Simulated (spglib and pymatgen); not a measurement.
CaSnF₆ in R-3

Space group R-3, hexagonal axes (No. 148); a = b = 5.798 Å, c = 14.649 Å, α = β = 90.00°, γ = 120.00°

```csv
atom,site,symmetry,x,y,z
Ca,3a,-3.,0.0000,0.0000,0.0000
Sn,3b,-3.,0.0000,0.0000,0.5000
F,18f,1,0.2499,0.3565,0.0888
```

What layers does a cut along (001) meet, and what is the surface unit cell?

Surface mesh 5.798 Å × 5.798 Å, angle 120.0°, area 29.12 Å². The stacking repeats (up to a lateral shift) every 4.883 Å. Layers (atoms within 0.1 Å grouped), per mesh:

```csv
layer,height (Å),atoms,formal charge,gap to next (Å)
1,0.00,F3,-3,1.14
2,1.14,Sn,+4,1.14
3,2.28,F3,-3,1.30
4,3.58,Ca,+2,1.30
```

With formal charges Ca +2, Sn +4, F -1: every repeat unit of whole layers carries a dipole, Tasker type III (polar); the ideal cut needs charge compensation.

The structure is the DFT-relaxed one (GGA, GGA+U or r2SCAN) of Materials Project entry mp-4782. By spglib and pymatgen, symprec 0.01 Å.
